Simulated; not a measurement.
Starting cell, hypothetical Al2O3 (space group Cc):

```xyz
10
Lattice="4.9112 -2.7651 0.0000 4.9112 2.7651 0.0000 -3.0915 0.0000 4.7871" Properties=species:S:1:pos:R:3 pbc="T T T"
Al    -0.7914     0.4237     2.4762
Al     0.7544    -0.4237     0.0826
Al     5.7852     0.3083     2.3563
Al     4.2394    -0.3083     4.7499
O     -1.1414     0.7904     4.2351
O      0.4043    -0.7904     1.8416
O      5.9024     0.0204     4.1338
O      7.4481    -0.0204     1.7402
O      3.1866     0.9023     4.1521
O      4.7323    -0.9023     1.7585
```

The atoms are displaced by Q × the pattern below (from a DFPT mode at Γ, largest move 1; Q in Å), at fixed cell.

| atom | x | y | z |
|---|---|---|---|
| Al1 | -0.779 | 0.388 | 0.094 |
| Al2 | 0.779 | 0.388 | -0.094 |
| Al3 | 0.625 | -0.570 | -0.533 |
| Al4 | -0.625 | -0.570 | 0.533 |
| O5 | -0.226 | 0.199 | 0.583 |
| O6 | 0.226 | 0.199 | -0.583 |
| O7 | -0.190 | 0.279 | 0.002 |
| O8 | 0.190 | 0.279 | -0.002 |
| O9 | 0.045 | -0.170 | -0.205 |
| O10 | -0.045 | -0.170 | 0.205 |

These are PBE (plane waves to 420 eV, PAW, scalar-relativistic) values and carry that method's errors. k mesh 7×7×7 (Γ-centred), Fermi-Dirac smearing 0.05 eV. The energy includes the smearing's −TS. Al2O3 was placed on the given prototype; in this space group it isn't among the measured cells at hand, so it is a hypothetical phase, unless it forms under other conditions; the measured ambient cells at hand have space group No. 167. Al2O3 was relaxed with its symmetry unable to fall. ΔE is measured from the undisplaced structure.

| Q (Å) | ΔE (meV/cell) |
|---|---|
| -0.2800 | 5421 |
| -0.2333 | 3714 |
| -0.1867 | 2351 |
| -0.1400 | withheld |
| -0.0933 | 579 |
| -0.0467 | 144 |
| 0.0000 | 0 |
| 0.0467 | 144 |
| 0.0933 | 579 |
| 0.1400 | withheld |
| 0.1867 | 2351 |
| 0.2333 | 3714 |
| 0.2800 | 5421 |

Q: Fit an even polynomial form (powers 2, 4) to the given rows and predict ΔE at Q = 0.1400.

A: Least squares on the 11 given rows: ΔE = (66120)·Q² + (38570)·Q⁴, in meV/cell with Q in Å; root-mean-square residual 0.5 meV/cell. At 0.1400 the fit gives 1311 meV/cell; the calculation gives 1311 meV/cell, the same to the digits shown. The quadratic term alone would give 1296 meV/cell.

(A displaced cell: forces are minus the slopes of the energy, force constants its curvatures, and phonons follow from these.)
